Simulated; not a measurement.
How far is this B6Pd from the hull?

These are results of an electronic-structure code, DFT PBE, scalar-relativistic, plane waves, PAW, not measurements. Settings: cutoff 420 eV, Γ-centred meshes spaced at most about 0.3 Å⁻¹, and about 0.25 Å⁻¹ or finer for metals (2π included), Gaussian smearing. No spin polarisation.

The zero of energy is the elements' standard structures at the same level; no fitted shifts are applied.

All energies are static (0 K, no zero-point motion).

The competitors are the elements and 7 reference phases of this chemical system (from databases or known types: B2Pd5, B3Pd16, BPd2, BPd3, BPd4, BPd5, BPd6), relaxed at the same level; other known phases may be missing.

The candidate was reached from: random cell.

```
CELL_PARAMETERS angstrom
0.00000 3.34998 3.34998
3.34998 0.00000 3.34998
3.34998 3.34998 0.00000
ATOMIC_POSITIONS crystal
B 0.31628 0.68372 0.68372
B 0.68372 0.31628 0.31628
B 0.68372 0.31628 0.68372
B 0.31628 0.68372 0.31628
B 0.68372 0.68372 0.31628
B 0.31628 0.31628 0.68372
Pd 0.00000 0.00000 0.00000
```

Q: Where does it stand against these competitors?

A: Not stable. Its formation energy is 0.833 eV/atom. The lowest competing mixture at this composition is this:

```tsv
phase	space group	source	share of atoms	ΔE_f (eV/atom)
B	-	element	0.7857	0.000
BPd2	Pnnm (No. 58)	COD	0.2143	-0.275
```

The mixture lies at -0.059 eV/atom, and the candidate lies 0.89 eV/atom above it. The candidate matches no cell in the subsets of the Crystallography Open Database and the Materials Project at hand. A phase this far over the hull is unlikely to be made. It holds B–B units of three or more atoms (shortest 1.74 Å).
